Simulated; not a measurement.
Given:

Relaxed hypothetical CeO₂ (CdI2 type):

```
CeO2
1.0
    3.56734     0.00000     0.00000
   -1.78367     3.08941     0.00000
    0.00000     0.00000     4.33426
Ce O
1 2
Direct
  0.00000   0.00000   0.00000
  0.33333   0.66667   0.20613
  0.66667   0.33333   0.79387
```

In each cell atom 3 (O, nearest neighbour Ce at 2.245 Å; its periodic images, 3.6 Å or more away, move with it) moves by s·(0.707, 0.707, 0.000) (along Cartesian [110]), the rest being held.

Method: PBEsol-D3(BJ) (plane waves to 420 eV, PAW, scalar-relativistic). k mesh 9×9×6 (Γ-centred), Fermi-Dirac smearing 0.05 eV. Energies are smeared free energies. CeO2 is run without spin polarisation. CeO2 was placed on the CdI2 prototype; in this space group it isn't among the measured cells at hand, so it is a hypothetical phase, unless it forms under other conditions; the measured ambient cells at hand have space group No. 225. CeO2 was relaxed with its symmetry unable to fall. The f-shell state is unchecked: a lower one may exist. The zero of ΔE is the undisplaced structure.

The scan covers s from -0.220 to 0.220 Å in 11 points.

Q: Is this a single well or a double well?

A: A single well with its minimum at or next to zero displacement.

Q: Is the energy the same for displacements of ±0.220 Å, and if not, which side lies higher?

A: Not even: the negative side lies higher at ±0.220 Å. With its periodic images moving along, the atom's site symmetry in this cell is 3m..

Q: What is the force constant k = d²E/ds² of this move at s = 0?

A: 5.73 eV/Å².

(For displaced atoms, the force is minus the slope of the energy, and its curvature is a force constant, which sets phonon frequencies.)
